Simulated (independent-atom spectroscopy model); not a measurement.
Calculated thin-foil intensities (RBEB ionisation, xraylib yields and rates) for an ideal detector. Only a fixed set of main lines is modelled (Kα, Kβ; from Sc Lℓ, Lη, Lα, Lβ1-4,6,15, Lγ1-3; from Gd Mα and Mβ, which are rough), and Siegbahn partners within 80 eV are merged at their weighted mean. Lines under 0.5 % are left out. Conditions: 60 keV beam, spectrum up to 20 keV.

Task: Every element of the compound shows at least one peak. Which elements are present, and in what ratio?

```
energy (keV)  relative intensity
       1.482                 1.2
       1.694                28.8
       1.752                12.3
       1.823                 1.7
       2.195                62.6
       2.281                33.2
       2.307               100.0
       2.464                 6.2
       3.045                0.92
       3.443                24.5
       3.663                10.3
       3.734                 4.3
       3.905                 2.9
       4.132                 1.2
       4.376                0.84
       8.722                 1.5
       9.899                 2.9
       9.989                25.7
      11.561                 1.2
      11.824                 9.6
      11.923                 5.4
      11.992                 1.4
      13.375                11.4
      13.830                 1.9
      14.958                 1.8
```

In this model the signal per atom, relative to the largest, is 0.691 for the peak at 1.694, 1.00 for the peak at 2.195, 0.599 for the peak at 2.307, 0.587 for the peak at 3.443.

Result: Rb₂Sn₂Hg₃S₈. Assignments: 1.482 Rb Lℓ, 1.694 Rb Lα1,2, 1.752 Rb Lβ1, 1.823 Rb Lβ3,4, 2.195 Hg Mα1,2, 2.281 Hg Mβ, 2.307 S Kα1,2, 2.464 S Kβ1,3, 3.045 Sn Lℓ, 3.443 Sn Lα1,2, 3.663 Sn Lβ1, 3.734 Sn Lβ3,4, 3.905 Sn Lβ2,15, 4.132 Sn Lγ1, 4.376 Sn Lγ2,3, 8.722 Hg Lℓ, 9.899 Hg Lα2, 9.989 Hg Lα1, 11.561 Hg Lβ4, 11.824 Hg Lβ1, 11.923 Hg Lβ2,15, 11.992 Hg Lβ3, 13.375 Rb Kα1,2, 13.830 Hg Lγ1, 14.958 Rb Kβ1,3. Intensity over signal per atom gives Rb 28.8/0.691 ≈ 42, Hg 62.6/1.00 ≈ 63, S 100.0/0.599 ≈ 170, Sn 24.5/0.587 ≈ 42, in the ratio 2 : 3 : 8 : 2.
